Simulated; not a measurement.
LiIn: settings compared

The command:

```bash
dft run input.yaml --threads 1 --pin off --max-ram 2560MiB --backend cpu --events-out ev --progress --plain --runs-dir out
```

Input:

```yaml
crystal:
  lattice:
    - [4.480793, 0.0, 0.0]
    - [0.0, 4.480793, 0.0]
    - [0.0, 0.0, 4.296865]
  atoms:
    - { symbol: Li, position: [0.0, 0.5, 0.5] }
    - { symbol: Li, position: [0.5, 0.0, 0.5] }
    - { symbol: In, position: [0.0, 0.0, 0.0] }
    - { symbol: In, position: [0.5, 0.5, 0.0] }
  symmetry: { tolerance: 0.0003 }
kpoints:
  mp_grid: { grid: [4, 4, 4], shift: [0, 0, 0] }
magnetization:
  spin_polarized: false
scf:
  occupations: { method: fermi_dirac }
hamiltonian:
  pseudopotentials: { kind: paw }
  xc: r2scan
basis:
  ecutwfc: 500
output:
  forces: true
  stress: true
  eigenvalues: true
```

Origin of the cell: a known structure type with other elements, at an estimated volume, so it need not be a known compound.

The smearing width isn't typed, so it takes its default of 0.1 eV.

Output of this run (shortened):

```
Pseudopotentials: kind: paw
Pseudopotential: Li, paw, valence charge 3, recommended cutoff 500 eV (meta_gga), Li.paw
Pseudopotential: In, paw, valence charge 13, recommended cutoff 500 eV (meta_gga), In.paw
Functional definition: r2SCAN
  exchange = r2scan_x(k0 = k0, k1 = k1, a1 = a1)
  correlation = r2scan_c
Crystal: 4 atoms, lattice volume = 86.270 Å³
Basis set: ecut = 500 eV, 2187 PW (Γ), exchange–correlation on 144×144×128 points (64 copies of the dense FFT grid, shifted against one another)
Bands: 20, of which v1, the nominal top of the filled ones, is band 16 counted from 1 (15 counted from 0)
Symmetry: 32 space group operations
Space group: P4/mmm (ITA 123), of the structure as read, at distance tolerance 1.3e-3 Å
[… 6 lines left out …]
Initial density: superposition of atomic densities (neutral atoms: chi_scale 0, normalization atom), corrected by the library's trained network
Functional: x = r2scan, c = r2scan; τ floored in thin density (d = 2e-4 eV/Å³)
SCF iter   1: F=—  HF=-11635.106626 eV  Δρ=6.02e-3  dr2=2.44e-2  dr2_τ=5.97e-3
SCF iter   2: F=—  HF=-11635.130553 eV  Δρ=2.62e-3  dr2=7.57e-3  dr2_τ=1.47e-4
SCF iter   3: F=—  HF=-11635.130465 eV  Δρ=8.33e-4  dr2=1.71e-3  dr2_τ=1.35e-5
SCF iter   4: F=—  HF=-11635.130574 eV  Δρ=3.08e-4  dr2=1.18e-4  dr2_τ=7.31e-7
SCF iter   5: F=—  HF=-11635.130602 eV  Δρ=7.55e-5  dr2=3.93e-6  dr2_τ=9.21e-8
SCF iter   6: F=—  HF=-11635.130605 eV  Δρ=1.84e-5  dr2=3.43e-7  dr2_τ=3.76e-9
SCF iter   7: F=-11635.130606 eV  HF=-11635.130606 eV  Δρ=6.53e-6  dr2=3.88e-8  dr2_τ=4.26e-10
SCF 1 converged in 7 iterations: F = -11635.130606 eV  dr2 = 3.88e-8
SCF converged after 7 iterations
Free energy (F): -11635.130606 eV
Harris-Foulkes:  -11635.130606 eV  (|F-HF|=5.91e-8)
Internal energy: -11635.065568 eV  (E = F + TS)
E sigma→0 (E₀):  -11635.098087 eV
Entropy (-TS):   -0.065038 eV (-16.259 meV/atom)
Fermi energy:    6.713049 eV
--- Per-component energies (eV) ---
  E_band       = -304.640787
  E_kinetic    = 526.245958
  E_local      = -2793.766729  (includes V_loc(G=0)·N_el)
  E_nonlocal   = 665.989557
  E_hartree    = 1087.259731
  E_xc         = -422.608254
  E_vxc        = -243.964311  (∫ρ·V_xc dr)
  E_paw        = -8408.306167  (= ΣΔE_a)
  E_vpaw       = -651.096206  (= ΣTr[D̂ρ^β])
  E_aug_tail   = -0.000193  (compensation charges beyond the density's cutoff)
  E_vtau       = 17.426296  (kinetic-family band-sum trace: ∫τ·v_τ [+ j·A + Jᵃ·Aᵃ] dr)
  E_ewald      = -2291.810563
  E_core_change = 1.931092  (= ΣΔE_core)
  E_smearing   = -0.065038  (= −TS)
  Σ components = -11635.130606   (vs F -11635.130606, Δ=0.00e0)
--- Forces (eV/Å), atoms counted from 1 ---
  atom   1  Li     0.000000    -0.000000     0.000000
  atom   2  Li     0.000000    -0.000000     0.000000
  atom   3  In     0.000000    -0.000000     0.000000
  atom   4  In     0.000000    -0.000000     0.000000
  max |Σ_I F_I| component: 0.0 eV/Å
--- Stress (GPa, compression-positive) ---
       -1.593277       0.000000       0.000000
        0.000000      -1.593277       0.000000
        0.000000       0.000000      -3.063756
  P = ⅓ Tr σ = -2.0834 GPa (-20.834 kbar)
```

The same input was run again with these changes:

1. `scf.n_extra_bands` default → 4; `basis.ecutwfc` 500 → "350 eV"; `scf.occupations.method` fermi_dirac → methfessel_paxton; `scf.occupations.width` default → 0.005
2. `scf.mixing.preconditioner` default → resta
3. `kpoints.mp_grid.grid` [4, 4, 4] → [3, 3, 3]; `scf.lower_state_search` default → "off"
4. `basis.ecutwfc` 500 → "450 eV"

```tsv
run	end	SCF iterations	P (GPa)	max force component (eV/Å)	moment (μB)	ΔE(σ→0) (meV/atom)
base	converged	7	-2.08	0.000	–	0
1	converged	6	-2.28	0.000	–	6.93
2	converged	6	-2.08	0.000	–	0.00
3	converged	7	-0.74	0.000	–	92.87
4	converged	7	-2.09	0.000	–	0.47
```

Energies are compared only where functional, datasets, charge and starting cell are the same.

Not properties of the system: run 1 (too coarse or loose: `basis.ecutwfc` = "350 eV"), run 3 (too coarse or loose: `kpoints.mp_grid.grid` = [3, 3, 3]).

Caveats of the base run: the k mesh is coarse if the cell is a metal.

Run 1: the cutoff lies below the datasets' advice.
Run 4: the cutoff lies below the datasets' advice.

The base run ran for 5 s on 1 thread of Arm Neoverse V2, on a shared host, peak memory 0.52 GiB, from the program's own first density.
